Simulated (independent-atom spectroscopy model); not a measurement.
# SmScO₃: photoelectron survey

Material: SmScO₃, density 6.339 g/cm³ (from a DFT-relaxed cell). Simulated without chemical shifts from Dirac-Slater cross sections, dipole angular factors and TPP-2M paths; analyser transmission is flat. The TPP-2M gap parameter is set to 0, which shortens the paths if the solid is an insulator. Listed are full shells bound by more than 14 eV, with kinetic energy above 150 eV and area above 1 % of the strongest (a doublet is listed only if both partners pass the cuts on binding and kinetic energy, and then whole if its stronger partner passes 1 %); Auger lines and the 2s levels of N, O and F are left out, and shallow levels are bands in real solids.

Conditions: photon energy 1486.7 eV, 60° between source and analyser.

```
binding energy (eV)  assignment  relative intensity
               21.3       Sm 5p                 4.9
               28.3       Sc 3p                 4.1
               37.4       Sm 5s                 1.7
               51.1       Sc 3s                 2.7
              129.0       Sm 4d                55.3
              247.4    Sm 4p3/2                20.7
              265.6    Sm 4p1/2                 9.6
              347.2       Sm 4s                 7.9
              398.7    Sc 2p3/2                21.2
              403.6    Sc 2p1/2                10.9
              498.0       Sc 2s                14.6
              532.0        O 1s                42.1
             1083.4    Sm 3d5/2               100.0
             1110.9    Sm 3d3/2                65.8
```
